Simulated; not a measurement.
A run. Input:

Input:
```yaml
crystal:
  lattice:
    - [3.5415790815, 0.0, 0.0]
    - [-1.7707895407, 3.0670974541, 0.0]
    - [0.0, 0.0, 6.7123786832]
  atoms:
    - { symbol: Ti, position: [0.0, 0.0, 0.0] }
    - { symbol: Se, position: [0.3333333333, 0.6666666667, 0.2305038118] }
    - { symbol: Se, position: [0.6666666667, 0.3333333333, 0.7694961882] }
kpoints:
  mp_grid: { grid: [13, 13, 6] }
  band_path:
    path:
      - [[0.0, 0.0, 0.0], [0.5, 0.0, 0.0], [0.3333333333, 0.3333333333, 0.0], [0.0, 0.0, 0.0], [0.0, 0.0, 0.5], [0.5, 0.0, 0.5], [0.3333333333, 0.3333333333, 0.5], [0.0, 0.0, 0.5]]  # Γ-M-K-Γ-A-L-H-A
      - [[0.5, 0.0, 0.5], [0.5, 0.0, 0.0]]  # L-M
      - [[0.3333333333, 0.3333333333, 0.5], [0.3333333333, 0.3333333333, 0.0]]  # H-K
    npoints: 12
basis: { xc_grid: 2 }
hamiltonian:
  xc: pbe
  pseudopotentials: { paw: { folder: ./paw }, kind: paw }
scf:
  n_extra_bands: 8
  convergence: { dr2_threshold: 0.0000000001 }
  occupations: { method: gaussian, width: 0.05 }
checkpoint: { write: metal.run }
output:
  forces: true
  stress: true
  eigenvalues: true
  cutoff_correction: 700 eV
  dos:
    e_range: [-15.0, 12.0]
    de: 0.05
    nscf_kmesh: { grid: [20, 20, 10] }
    projected: { site_lists: { cell: [Se, Ti] } }
```

Output (shortened):

```
Pseudopotential: Ti, paw, valence charge 12
Pseudopotential: Se, paw, valence charge 16
Functional definition: PBE
Crystal: 3 atoms, lattice volume = 72.912 Å³
Basis set: ecut = 420 eV, 1421 PW (Γ), exchange–correlation on 48×48×90 points (8 copies of the dense FFT grid, shifted against one another)
Bands: 30, of which v1, the nominal top of the filled ones, is band 22 counted from 1 (21 counted from 0)
Symmetry: 12 space group operations
Space group: P-3m1 (ITA 164), of the structure as read, at distance tolerance 4.2e-5 Å
k-points: 112 of 1014
SCF iter   1: F=—  HF=-13446.175924 eV  |F-HF|=—  |Δ(HF+E_count)|=         —  Δρ=2.02e-1  dr2=7.49e1  ethr=3.10e-3  ⟨swp⟩=5.8  Hψ=13109  notcnv=0  defer=4
preconditioner: auto → LDOS
SCF iter   2: F=—  HF=-13441.121309 eV  |F-HF|=—  |Δ(HF+E_count)|=    5.05e0  Δρ=3.63e-2  dr2=4.69e-1  ethr=3.10e-3  ⟨swp⟩=3.2  Hψ=6070  notcnv=0  defer=320
SCF iter   3: F=—  HF=-13441.283751 eV  |F-HF|=—  |Δ(HF+E_count)|=   1.62e-1  Δρ=1.23e-2  dr2=1.71e-1  ethr=1.07e-3  ⟨swp⟩=2.6  Hψ=6485  notcnv=0  defer=322
SCF iter   4: F=—  HF=-13441.232233 eV  |F-HF|=—  |Δ(HF+E_count)|=   5.15e-2  Δρ=5.13e-3  dr2=3.42e-2  ethr=3.88e-4  ⟨swp⟩=2.5  Hψ=6856  notcnv=0  defer=326
SCF iter   5: F=—  HF=-13441.222063 eV  |F-HF|=—  |Δ(HF+E_count)|=   1.02e-2  Δρ=1.13e-3  dr2=1.41e-3  ethr=7.76e-5  ⟨swp⟩=2.6  Hψ=5374  notcnv=0  defer=326
SCF iter   6: F=—  HF=-13441.221796 eV  |F-HF|=—  |Δ(HF+E_count)|=   2.66e-4  Δρ=3.52e-4  dr2=2.01e-4  ethr=3.20e-6  ⟨swp⟩=2.6  Hψ=4995  notcnv=0  defer=326
SCF iter   7: F=—  HF=-13441.221780 eV  |F-HF|=—  |Δ(HF+E_count)|=   1.60e-5  Δρ=1.42e-4  dr2=2.40e-5  ethr=4.56e-7  ⟨swp⟩=2.0  Hψ=3653  notcnv=0  defer=326
SCF iter   8: F=—  HF=-13441.221841 eV  |F-HF|=—  |Δ(HF+E_count)|=   6.01e-5  Δρ=2.32e-5  dr2=6.66e-7  ethr=5.45e-8  ⟨swp⟩=1.1  Hψ=3050  notcnv=0  defer=326
SCF iter  10: F=-13441.221841 eV  HF=-13441.221841 eV  |F-HF|=7.28e-12  |Δ(HF+E_count)|=   1.31e-9  Δρ=3.98e-7  dr2=9.69e-11  ethr=1.00e-12  ⟨swp⟩=11.0  Hψ=18541  notcnv=0
SCF 1 converged in 10 iterations: F = -13441.221841 eV  dr2 = 9.69e-11
NSCF: frozen V_eff on 111 k-points
NSCF: frozen V_eff on 396 k-points
SCF converged after 10 iterations
Free energy (F): -13441.221841 eV
Harris-Foulkes:  -13441.221841 eV  (|F-HF|=7.28e-12)
Internal energy: -13441.220218 eV  (E = F + TS)
E sigma→0 (E₀):  -13441.221029 eV
Entropy (-TS):   -0.001623 eV (-0.541 meV/atom)
Estimated correction to a cutoff of 700 eV: -0.003354 eV
Fermi energy:    7.681875 eV
--- Per-component energies (eV) ---
  E_band       = -1005.634713
  E_kinetic    = 500.122468
  E_local      = -7126.336842  (includes V_loc(G=0)·N_el)
  E_nonlocal   = -649.412171
  E_hartree    = 3572.261146
  E_xc         = -286.711726
  E_vxc        = -326.628381  (∫ρ·V_xc dr)
  E_paw        = -5301.031439  (= ΣΔE_a)
  E_vpaw       = -547.901334  (= ΣTr[D̂ρ^β])
  E_aug_tail   = -0.000811  (compensation charges beyond the density's cutoff)
  E_ewald      = -4150.110843
  E_smearing   = -0.001623  (= −TS)
  E_closure    = 0.000000  (closes the sum)
  Σ components = -13441.221841   (vs F -13441.221841, Δ=0.00e0)
  [band-id]    e_kinetic+e_local+e_nonlocal+2·e_hartree+e_vxc+e_vpaw+e_augmentation_tail = -1005.634778   (vs E_band -1005.634713, Δ=-6.52e-5)
--- Forces (eV/Å), atoms counted from 1 ---
  atom   1  Ti     0.00000000     0.00000000     0.00000000
  atom   2  Se     0.00000000     0.00000000     0.00029623
  atom   3  Se     0.00000000     0.00000000    -0.00029623
  max |Σ_I F_I| component: 1.73e-18 eV/Å
--- Stress (GPa, compression-positive) ---
        0.001010       0.000000       0.000000
        0.000000       0.001010       0.000000
        0.000000       0.000000       0.002457
  P = ⅓ Tr σ = 0.0015 GPa (0.015 kbar)
--- Band table (eV; the first three rows and the last of 112) ---
  k-point 0: bands = ["-49.9391", "-39.5201", "-39.5201", "-39.5199", "-39.5199", "-39.5012", "-39.5012", "-39.5009", "-39.5009", "-39.4914", "-39.4911", "-26.1674", "-26.1523", "-26.1523", "-5.9786", "-4.9304", "2.8624", "5.5013", "5.5013", "7.1158", …
  k-point 1: bands = ["-49.9391", "-39.5201", "-39.5201", "-39.5199", "-39.5199", "-39.5012", "-39.5012", "-39.5009", "-39.5009", "-39.4914", "-39.4911", "-26.1674", "-26.1523", "-26.1523", "-5.9549", "-4.9676", "3.0021", "5.5042", "5.5042", "6.7028", …
  k-point 2: bands = ["-49.9391", "-39.5202", "-39.5202", "-39.5199", "-39.5199", "-39.5012", "-39.5012", "-39.5009", "-39.5009", "-39.4914", "-39.4911", "-26.1674", "-26.1523", "-26.1523", "-5.9020", "-5.0473", "3.3438", "5.5102", "5.5102", "5.9911", …
  k-point 111: bands = ["-49.9316", "-39.5194", "-39.5189", "-39.5189", "-39.5186", "-39.5016", "-39.5015", "-39.5012", "-39.5010", "-39.4903", "-39.4903", "-26.2172", "-26.2042", "-26.1460", "-4.4035", "-4.4032", "3.5338", "3.6903", "4.0991", "4.9377", …
```

Cost: around 50 core-seconds (rough) on shared cores.

The PBE relaxation kept the symmetry of its start. The run is not spin-polarised. A crystal of weakly bound layers computed without a dispersion correction: the cell and the soft elastic constants depend strongly on that. Scalar-relativistic: spin–orbit coupling is off unless named, which matters more the heavier the elements.

Potentials: the earlier of the program's two PAW sets.

The program is a plane-wave DFT code.
